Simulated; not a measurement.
Given:

Mn:
```
CELL_PARAMETERS angstrom
      4.43017     0.00000     0.00000
      0.00000     2.79795     0.00000
      0.00000     0.00000     4.68629
ATOMIC_POSITIONS crystal
  Mn 0.75000 0.50000 0.18927
  Mn 0.25000 0.50000 0.81073
  Mn 0.75000 0.00000 0.68927
  Mn 0.25000 0.00000 0.31073
```
The run is spin-polarised.

This is the r²SCAN+D4-relaxed structure.

**Question.** All from r²SCAN+D4 (plane waves, PAW), unless another level is named. Give the magnetic order.

**Answer.** antiferromagnetic.

Space group Cmcm. The cell is a constructed one: a structure type filled with these elements; neither database checked (COD, Materials Project) lists it. It is not the phase usual at ambient conditions (space group No. 217). The r²SCAN+D4 relaxation kept the symmetry of its start, as lowered by the spin order; its stability against distortions is not shown here. Magnetic state: antiferromagnetic, chosen from 5 collinear starts compared on coarse meshes (ties went to the first, and starts can fall back to one state), not a proven ground state. Other orbital occupations within this spin state were not tried. For itinerant 3d metals, meta-GGAs of the SCAN family and hybrids are commonly reported to give too large moments. The pairwise dispersion correction was not fitted to metals.

Potentials: the earlier of the program's two PAW sets. The files were generated under PBE; for other functionals the program regenerates the frozen cores, and for LDA and PBEsol the local potential too.
